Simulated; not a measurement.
PbAu₂, in the lowest among the structures calculated here: Fd-3m, origin choice 1 (No. 227), cF24, cubic Laves (MgCu2 type); a = 7.9527 Å, b = 7.9527 Å, c = 7.9527 Å, α = 90.00°, β = 90.00°, γ = 90.00°; Pb 8b (0.500, 0.500, 0.500); Au 16c (0.125, 0.125, 0.125). Level of theory: PBEsol (plane waves to 420 eV, PAW, scalar-relativistic). Element references, the lowest calculated here: Au (Fm-3m), Pb (Fm-3m).

Total energies (eV/atom, σ → 0; comparable only within this code, potentials and settings):

```csv
phase,E (eV/atom)
PbAu2 (Fd-3m),-12589.770
Au (Fm-3m),-13007.100
Pb (Fm-3m),-11754.947
Pb2Au (I4/mcm),-12172.404
```

**Question.** What is the formation energy of this Fd-3m form of PbAu2 from the elements?

**Answer.** E_f = -12589.770 − [1 × (-11754.947) + 2 × (-13007.100)] / 3 = -0.05 eV/atom (-0.2 eV per formula unit).

**Question.** Is it stable against the other phases calculated?

**Answer.** Yes: the most favourable decomposition, PbAu2 → 1.5 Au + 0.5 Pb2Au (Pb2Au I4/mcm, Au Fm-3m), costs 0.02 eV/atom.

Hull of the energies calculated here, no anion corrections, zero temperature, no zero-point energy; an uncalculated phase could lie lower. Values are rounded to 0.01 eV/atom. Spin-orbit coupling is missing from these energies, which matters for elements this heavy. The compounds carry no spin polarisation.
